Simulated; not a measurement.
Hf2NTe2:
```yaml
crystal:
  lattice:
    - [3.48634, 0.00000, 0.00000]
    - [-1.74317, 3.01926, 0.00000]
    - [0.00000, 0.00000, 39.00000]
  atoms:
    - { symbol: Te, position: [0.33333, 0.66667, 0.41764] }
    - { symbol: Hf, position: [0.66667, 0.33333, 0.47050] }
    - { symbol: N, position: [0.00000, 0.00000, 0.50000] }
    - { symbol: Hf, position: [0.33333, 0.66667, 0.52950] }
    - { symbol: Te, position: [0.66667, 0.33333, 0.58236] }
```
The layer is periodic in x and y and isolated along z.

Relaxed with r²SCAN+D4. Special points in fractions of this cell's reciprocal vectors: Γ (0.000, 0.000, 0.000); M (0.500, 0.000, 0.000); K (0.333, 0.333, 0.000).

Task: List the band energies nearest the Fermi level at these points for r²SCAN+D4 (plane waves, PAW).

Result: In eV from the Fermi level; about four levels below and three above (degenerate sets whole), none deeper than 8.9 eV; points with the same levels are listed once.

```tsv
k	below	above
Γ	-5.36 -5.36 -4.31 -2.93	0.12 0.12 0.67 0.67
M	-2.51 -1.70 -0.78 -0.59	2.24 2.98 3.22
K	-3.89 -3.89 -3.85 -2.71 -2.71	1.01 1.01 1.18
```

Space group P-3m1 (M2XT2 MXene (fcc sites)-type). The layer was typed in or built on a layer type; whether it exists free-standing was not checked. Symmetry was held in the r²SCAN+D4 relaxation; whether a distortion lowers the energy is not shown. The workflow began spin-polarised and lost its moments. Spin–orbit coupling is left out wherever it is not named.

Potentials: the later of the program's two PAW sets.
